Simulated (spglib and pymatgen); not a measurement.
# LaSe in Fm-3m

```cif
data_La4Se4
_chemical_formula_sum 'La4 Se4'
_space_group_name_H-M_alt 'Fm-3m'
_space_group_IT_number 225
_space_group_name_Hall '-F 4 2 3'
_cell_length_a 6.10289
_cell_length_b 6.10289
_cell_length_c 6.10289
_cell_angle_alpha 90.000
_cell_angle_beta 90.000
_cell_angle_gamma 90.000
loop_
_atom_site_label
_atom_site_type_symbol
_atom_site_symmetry_multiplicity
_atom_site_Wyckoff_symbol
_atom_site_fract_x
_atom_site_fract_y
_atom_site_fract_z
_atom_site_occupancy
La1 La 4 a 0.00000 0.00000 0.00000 1
Se1 Se 4 b 0.50000 0.50000 0.50000 1
```

**Question.** How many optical modes are there at Γ, of which symmetry, and which show in IR and Raman spectra?

**Answer.** Point group m-3m, 2 atoms in the primitive cell, 6 modes. Γ = 2T1u. Acoustic: T1u. IR active: T1u. Raman active: none. Silent: none. (Labels as in phonopy's character tables, standard setting.)

**Question.** State what symmetry allows for the dielectric, piezoelectric and elastic tensors.

**Answer.** 
| Property | Result |
|---|---|
| Point group | m-3m |
| Centre of inversion | yes |
| Chiral (Sohncke) group | no |
| Spontaneous polarisation | forbidden |
| Dielectric tensor | 1 independent; non-zero ε11, ε22, ε33 |
| Piezoelectric tensor | all zero |
| Elastic tensor | 3 independent; non-zero C11, C12, C13, C22, C23, C33, C44, C55, C66 |

(Cartesian frame: a along x, b in the xy plane; Voigt indices.)

Coordinates from mp-1161 of the Materials Project (computed, not measured). (spglib and pymatgen; tolerance 0.01 Å.)
